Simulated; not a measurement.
An input:

Input:
```yaml
crystal:
  lattice:
    - [2.0126129025, -8.0967691811, 0.0]
    - [2.0126129025, 8.0967691811, 0.0]
    - [0.0, 0.0, 3.952556609]
  atoms:
    - { symbol: Y, position: [0.8913870654, 0.1086129346, 0.75] }
    - { symbol: Y, position: [0.1086129346, 0.8913870654, 0.25] }
    - { symbol: Co, position: [0.6793922678, 0.3206077322, 0.75] }
    - { symbol: Co, position: [0.3206077322, 0.6793922678, 0.25] }
    - { symbol: Si, position: [0.5433333638, 0.4566666362, 0.75] }
    - { symbol: Si, position: [0.4566666362, 0.5433333638, 0.25] }
    - { symbol: Si, position: [0.2498589664, 0.7501410336, 0.75] }
    - { symbol: Si, position: [0.7501410336, 0.2498589664, 0.25] }
kpoints:
  mp_grid: { grid: [11, 11, 10] }
  band_path:
    path:
      - [[0.0, 0.0, 0.0], [-0.5, 0.5, 0.0], [-0.2654467457, 0.7345532543, 0.0]]  # Γ-Y-C_0
      - [[0.2654467457, 0.2654467457, 0.0], [0.0, 0.0, 0.0], [0.0, 0.0, 0.5], [0.2654467457, 0.2654467457, 0.5]]  # Σ_0-Γ-Z-A_0
      - [[-0.2654467457, 0.7345532543, 0.5], [-0.5, 0.5, 0.5], [-0.5, 0.5, 0.0]]  # E_0-T-Y
      - [[0.0, 0.0, 0.0], [0.0, 0.5, 0.0], [0.0, 0.5, 0.5], [0.0, 0.0, 0.5], [-0.5, 0.5, 0.5]]  # Γ-S-R-Z-T
    npoints: 10
hamiltonian:
  xc: r2scan
  pseudopotentials: { paw: { folder: ./paw }, kind: paw }
scf:
  n_extra_bands: 16
  convergence: { dr2_threshold: 0.0000000001 }
  occupations: { method: gaussian, width: 0.05 }
checkpoint: { write: metal.run }
output:
  forces: true
  stress: true
  eigenvalues: true
  cutoff_correction: 700 eV
  dos:
    e_range: [-15.0, 12.0]
    de: 0.05
    nscf_kmesh: { grid: [16, 16, 16] }
    projected: { site_lists: { cell: [Co, Si, Y] } }
```

### Question
How many symmetry operations and irreducible k-points will the run report?

### Answer
8 operations, 216 of 1210 k-points.

### Question
With a cutoff of 500 eV, how many plane waves at Γ?

### Answer
3285.

It took roughly 9 core-minutes on shared server cores.

Space group Cmcm. The workflow started from a Materials Project entry (that database holds measured and hypothetical structures alike); the Crystallography Open Database copy checked does not list it. Its standing as an ambient phase is unchecked. The cell was relaxed with r²SCAN under the symmetry of its start; its stability against distortions is not shown here. No spin polarisation was allowed.

Potentials: the earlier of the program's two PAW sets. The files were generated under PBE; for other functionals the program regenerates the frozen cores, and for LDA and PBEsol the local potential too.

The program is a plane-wave DFT code.
